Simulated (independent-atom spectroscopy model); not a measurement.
## TbB₄Ir₄: ion backscattering

Material: TbB₄Ir₄, density 13.996 g/cm³ (from a DFT-relaxed cell). Simulated ion backscattering from a thin film (Rutherford cross sections with L'Ecuyer screening, mean atomic weights, no energy loss or resonances); ideal resolution, and atoms about as light as the ion give no peak.

Input settings:

```yaml
task: "rbs"
elements: ["Tb", "B", "Ir"]
counts: [1, 4, 4]
density: 13.996   # g/cm^3
ion: "H"
ion_energy: 0.1   # MeV
scattering_angle: 120   # deg
```

Conditions: 0.1 MeV ¹H ions, scattering angle 120°.

```csv
energy (keV),assignment,relative intensity,kinematic factor,cross section (b/sr)
75.5,B,0.50,0.7554,5.68
98.1,Tb,18.5,0.9812,848
98.4,Ir,100.0,0.9844,1150
```

Q: How do the shares of the listed intensity compare with the atomic fractions?

A: Ir: 84.0 % of the intensity, 44.4 % of the atoms; Tb: 15.6 % of the intensity, 11.1 % of the atoms; B: 0.4 % of the intensity, 44.4 % of the atoms. The Rutherford cross section grows roughly as Z².
